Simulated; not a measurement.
Starting cell, As (A7 type, space group R-3m):

```xyz
2
Lattice="1.8729 1.0813 3.2512 -1.8729 1.0813 3.2512 0.0000 -2.1626 3.2512" Properties=species:S:1:pos:R:3 pbc="T T T"
As     0.0000     0.0000     2.2703
As     0.0000     0.0000     7.4835
```

Two-dimensional scan of atom 2 (As, nearest neighbour As at 2.518 Å; its periodic images, 3.7 Å or more away, move with it): u runs along (0.707, 0.707, 0.000), v along (0.000, 0.000, 1.000) (Cartesian). Cell and other atoms are fixed.

Computed with PBEsol-D3(BJ) (plane waves to 420 eV, PAW, scalar-relativistic). k mesh 12×12×12 (Γ-centred), Fermi-Dirac smearing 0.05 eV. Points where atoms come too close for the PAW data are left out (x in tables, blank in figures). With partly filled bands, energies and forces of such displacements shift with the k mesh and the smearing. Fu and Fv are the components of the force on the atom. As was relaxed with its symmetry unable to fall. The PAW data are the program's earlier set. The last digit holds for this mesh only.

Changes of Fv (eV/Å) from the point u = 0.000 Å, v = 0.000 Å when one coordinate moves alone (two changes are said to add if the coupling is within 5 % of the smaller one, nearly so within 20 %):

| point | change |
|---|---|
| u = 0.000 Å, v = -0.630 Å | -0.313 |
| u = 0.000 Å, v = -0.420 Å | -0.504 |
| u = 0.000 Å, v = -0.210 Å | 0.646 |
| u = -0.630 Å, v = 0.000 Å | -4.070 |
| u = -0.420 Å, v = 0.000 Å | -1.838 |
| u = -0.210 Å, v = 0.000 Å | -0.493 |
| u = 0.210 Å, v = 0.000 Å | -0.453 |
| u = 0.420 Å, v = 0.000 Å | -1.338 |
| u = 0.630 Å, v = 0.000 Å | -2.078 |
| u = 0.000 Å, v = 0.210 Å | -1.806 |
| u = 0.000 Å, v = 0.420 Å | -3.358 |
| u = 0.000 Å, v = 0.630 Å | -3.786 |

**Question.** Do the two effects add at u = 0.210 Å, v = 0.420 Å? Give the computed change.

**Answer.** The sum of the single changes is -0.453 + (-3.358) = -3.811; the calculation gives -3.715, so the coupling contributes 0.096 (over 20 % of the smaller single change, not additive).

**Question.** Do the two effects add at u = -0.420 Å, v = -0.420 Å? Give the computed change.

**Answer.** The sum of the single changes is -1.838 + (-0.504) = -2.342; the calculation gives 0.035, so the coupling contributes 2.377 (over 20 % of the smaller single change, not additive).

**Question.** Do the two effects add at u = 0.210 Å, v = 0.630 Å? Give the computed change.

**Answer.** The sum of the single changes is -0.453 + (-3.786) = -4.239; the calculation gives -4.121, so the coupling contributes 0.118 (over 20 % of the smaller single change, not additive).

(A displaced cell: forces are minus the slopes of the energy, force constants its curvatures, and phonons follow from these.)
